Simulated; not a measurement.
In2W:
```
In2W
1.0
    0.00000     4.55553     4.80856
    2.72760     0.00000     4.80856
    2.72760     4.55553     0.00000
In W
4 2
Direct
  0.07721   0.42279   0.07721
  0.42279   0.07721   0.42279
  0.17279   0.82721   0.17279
  0.82721   0.17279   0.82721
  0.75000   0.75000   0.75000
  0.50000   0.50000   0.50000
```

Relaxed with PBE. Special points in fractions of this cell's reciprocal vectors: Γ (0.000, 0.000, 0.000); Y (0.500, 0.000, 0.500); T (1.000, 0.500, 0.500); Z (0.500, 0.500, 0.000); Σ0 (0.000, 0.420, 0.420); U0 (1.000, 0.580, 0.580); C0 (0.500, 0.241, 0.741); A0 (0.500, 0.759, 0.259); L (0.500, 0.500, 0.500).

**Question.** List the band energies nearest the Fermi level at these points for the unnamed program at the PBE level (PAW).

**Answer.** In eV from the Fermi level; about four levels below and three above (degenerate sets whole), none deeper than 8.9 eV; points with the same levels are listed once.

```tsv
k	below	above
Γ	-1.45 -1.41 -0.72 -0.63	0.46 0.85 2.01
Y	-1.53 -1.53 -0.75 -0.75	0.80 0.80 2.95 2.95
T	-1.04 -1.04 -0.51 -0.51	0.51 0.51 1.85 1.85
Z	-1.33 -1.33 -0.51 -0.51	0.50 0.50 3.01 3.01
Σ0	-0.83 -0.66 -0.40 -0.23	0.40 0.46 1.81
C0	-1.25 -1.25 -0.49 -0.49	0.98 0.98 2.46 2.46
L	-1.10 -0.88 -0.53 -0.09	0.81 1.00 1.61
```

Space group Fddd. The start of the workflow was typed in or built on a structure type; neither database checked (COD, Materials Project) lists it. Whether it is the stable phase at ambient conditions was not checked. The cell was relaxed with PBE under the symmetry of its start; whether a distortion lowers the energy is not shown. No spin polarisation was allowed. Its formation energy is positive at this level, so the cell may be metastable or incomplete. Scalar-relativistic: spin–orbit coupling is off unless named, which matters more the heavier the elements.

Potentials: the earlier of the program's two PAW sets.
